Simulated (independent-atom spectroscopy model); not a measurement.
Calculated thin-foil intensities (RBEB ionisation, xraylib yields and rates) for an ideal detector. Only a fixed set of main lines is modelled (Kα, Kβ; from Sc Lℓ, Lη, Lα, Lβ1-4,6,15, Lγ1-3; from Gd Mα and Mβ, which are rough), and Siegbahn partners within 80 eV are merged at their weighted mean. Lines under 0.5 % are left out. Conditions: 200 keV beam, spectrum up to 20 keV.

Q: Every element of the compound shows at least one peak. Which elements are present, and in what ratio?

| energy (keV) | relative intensity |
| --- | --- |
| 0.525 | 100.0 |
| 2.010 | 43.7 |
| 2.016 | 1.0 |
| 2.136 | 1.9 |
| 2.293 | 26.6 |
| 2.395 | 9.6 |
| 2.467 | 2.1 |
| 2.518 | 0.90 |
| 17.374 | 4.0 |
| 17.479 | 7.7 |
| 19.601 | 2.0 |

In this model the signal per atom, relative to the largest, is 0.470 for the peak at 0.525, 0.822 for the peak at 2.010, 1.00 for the peak at 2.293.

A: MoP₂O₈. Assignments: 0.525 O Kα1,2, 2.010 P Kα1,2, 2.016 Mo Lℓ, 2.136 P Kβ1,3, 2.293 Mo Lα1,2, 2.395 Mo Lβ1, 2.467 Mo Lβ3,4, 2.518 Mo Lβ2,15, 17.374 Mo Kα2, 17.479 Mo Kα1, 19.601 Mo Kβ1,3. Intensity over signal per atom gives O 100.0/0.470 ≈ 210, P 43.7/0.822 ≈ 53, Mo 26.6/1.00 ≈ 27, in the ratio 8 : 2 : 1.
